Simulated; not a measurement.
V₃O₅:
```
CELL_PARAMETERS angstrom
      4.98352     2.45562     0.00000
     -4.98352     2.45562     0.00000
     -2.65475     0.00000     6.49307
ATOMIC_POSITIONS crystal
  V  0.13431 0.87857 0.71809
  V  0.86569 0.12143 0.28191
  V  0.87857 0.13431 0.78191
  V  0.12143 0.86569 0.21809
  V  0.50000 0.50000 0.50000
  V  0.50000 0.50000 0.00000
  O  0.54223 0.15680 0.66226
  O  0.45777 0.84320 0.33774
  O  0.15680 0.54223 0.83774
  O  0.84320 0.45777 0.16226
  O  0.75983 0.92483 0.05525
  O  0.24017 0.07517 0.94475
  O  0.92483 0.75983 0.44475
  O  0.07517 0.24017 0.55525
  O  0.69336 0.69336 0.75000
  O  0.30664 0.30664 0.25000
```
The run is spin-polarised; directions of the spins, atom by atom: ↑ ↑ ↑ ↑ ↑ ↑ 0 0 0 0 0 0 0 0 0 0.

Relaxed with PBEsol. Special points in fractions of this cell's reciprocal vectors: Γ (0.000, 0.000, 0.000); C (0.321, 0.321, 0.000); C2 (-0.321, 0.679, 0.000); Y2 (-0.500, 0.500, 0.000); M2 (-0.500, 0.500, 0.500); D (-0.283, 0.717, 0.500); D2 (0.283, 0.283, 0.500); A (0.000, 0.000, 0.500); L2 (0.000, 0.500, 0.500); V2 (0.000, 0.500, 0.000).

Question: List the band energies nearest the Fermi level at these points for PBEsol (plane waves, PAW).

Answer: In eV from the Fermi level; about four levels below and three above (degenerate sets whole), none deeper than 8.9 eV; points with the same levels are listed once.

| k | below | above |
|---|---|---|
| Γ ↑ | -0.43 -0.23 -0.10 -0.01 | 0.11 0.12 0.28 |
| C ↑ | -0.24 -0.23 -0.16 -0.07 | 0.35 0.36 0.46 |
| Y2 ↑ | -0.36 -0.26 -0.25 -0.12 | 0.19 0.21 0.43 |
| M2 ↑ | -0.38 -0.38 -0.03 -0.03 | 0.17 0.17 0.35 0.35 |
| D ↑ | -0.23 -0.23 -0.07 -0.07 | 0.12 0.12 0.41 0.41 |
| A ↑ | -0.33 -0.33 0.00 0.00 | 0.12 0.12 0.41 0.41 |
| L2 ↑ | -0.31 -0.30 -0.24 -0.04 | 0.02 0.13 0.20 |
| V2 ↑ | -0.37 -0.34 -0.28 -0.12 | 0.03 0.06 0.28 |
| Γ ↓ | -3.31 -3.21 -3.20 -3.08 | 0.57 0.80 0.81 |
| C ↓ | -3.70 -3.68 -3.67 -3.29 | 0.33 0.64 0.75 |
| Y2 ↓ | -3.66 -3.63 -3.20 -3.19 | 0.37 0.67 0.84 |
| M2 ↓ | -3.82 -3.82 -3.31 -3.31 | 0.72 0.72 0.88 0.88 |
| D ↓ | -3.72 -3.72 -3.39 -3.39 | 0.36 0.36 0.99 0.99 |
| A ↓ | -3.65 -3.65 -3.33 -3.33 | 0.54 0.54 0.91 0.91 |
| L2 ↓ | -3.81 -3.59 -3.51 -3.37 | 0.11 0.54 0.95 |
| V2 ↓ | -3.64 -3.56 -3.48 -3.37 | 0.02 0.65 0.88 |

Space group C2/c. The first step of the workflow began from a Materials Project structure, measured or hypothetical; the Crystallography Open Database files this formula in space group No. 15, but the cells were not matched. Its standing as an ambient phase is unchecked. Symmetry was held in the PBEsol relaxation; its stability against distortions is not shown here. Spin order of the final state: ferromagnetic, chosen from 3 collinear starts compared on coarse meshes (ties went to the first, and starts can fall back to one state), not a proven ground state. No Hubbard U is applied. The compound may be a true metal, but semilocal functionals without U, or a wrong spin order, can also close a gap.

Potentials: the later of the program's two PAW sets.
